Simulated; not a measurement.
## Phonons of NiAs-type RaSe

Level of theory: DFT, PBEsol, scalar-relativistic, no spin polarisation; plane waves to 600 eV with PAW datasets, Gaussian smearing of 0.05 eV; PAW files: the program's generated set soft_2.

```cif
data_structure
_symmetry_space_group_name_H-M 'P 1'
_symmetry_Int_Tables_number 1
_cell_length_a 4.6568
_cell_length_b 4.6568
_cell_length_c 8.1928
_cell_angle_alpha 90.000
_cell_angle_beta 90.000
_cell_angle_gamma 120.000
_cell_volume 153.86
loop_
_atom_site_label
_atom_site_type_symbol
_atom_site_fract_x
_atom_site_fract_y
_atom_site_fract_z
_atom_site_occupancy
Ra1 Ra 0.00000 0.00000 0.00000 1
Ra2 Ra 0.00000 0.00000 0.50000 1
Se1 Se 0.33333 0.66667 0.25000 1
Se2 Se 0.66667 0.33333 0.75000 1
```

This is a trial structure: the heavier alkaline earths' oxides and chalcogenides take the rock-salt structure.

Force constants come from finite displacements in a 2×2×1 supercell (the unit cell's 6×6×4 k-mesh, folded to it); the long-range dipole term is not included. Masses typed (u): Ra 226.0. Points in reciprocal vectors of this cell: Γ = (0.000, 0.000, 0.000), M = (0.500, 0.000, 0.000), K = (0.333, 0.333, 0.000), A = (0.000, 0.000, 0.500), L = (0.500, 0.000, 0.500), H = (0.333, 0.333, 0.500).

The supercell isn't repeated along every axis, so wave vectors with a part along such an axis can't be had from it and are left out, and thermodynamic sums miss that dispersion.

Task: Is the structure dynamically stable along this path, and where does the spectrum end?

Result: Yes: no branch is imaginary beyond numerical noise. The highest frequency is 134 cm⁻¹, at Γ. Points that don't fit the supercell are interpolated. The crystal has a gap, so without the dipole term Γ lacks its LO–TO splitting and the top of the spectrum may be off.

Frequencies at the named points (cm⁻¹, imaginary ones negative):
| point | ω (cm⁻¹) |
| --- | --- |
| Γ | 0 0 0 39 39 90 90 96 97 97 98 134 |
| M | 34 40 48 59 64 88 94 99 100 109 109 128 |
| K | 45 56 56 61 73 73 102 102 108 108 109 112 |

Task: What does the harmonic approximation give for the vibrational free energy, entropy and heat capacity?

Result: Zero-point energy 14.8 meV/atom.
```
T (K)  F_vib (meV/atom)  S (J/K per mole of atoms)  C_V (J/K per mole of atoms)
  100               3.2                       24.9                         22.2
  200             -31.8                       41.1                         24.2
  300             -79.8                       51.0                         24.6
  400            -136.5                       58.1                         24.7
  500            -199.7                       63.6                         24.8
  600            -268.0                       68.1                         24.9
  700            -340.6                       72.0                         24.9
  800            -417.0                       75.3                         24.9
  900            -496.5                       78.2                         24.9
 1000            -579.0                       80.8                         24.9
```

The highest mode, 134 cm⁻¹, is worth 190 K. At 300 K the heat capacity has reached 99 % of the classical limit 3R = 24.9 J/K per mole of atoms, since all modes lie under k_BT.

It ran for 4 min on 4 threads of Arm Neoverse V1, with other jobs on the host, peak memory 5.3 GiB.

No spin–orbit coupling, a notable omission for heavy elements.
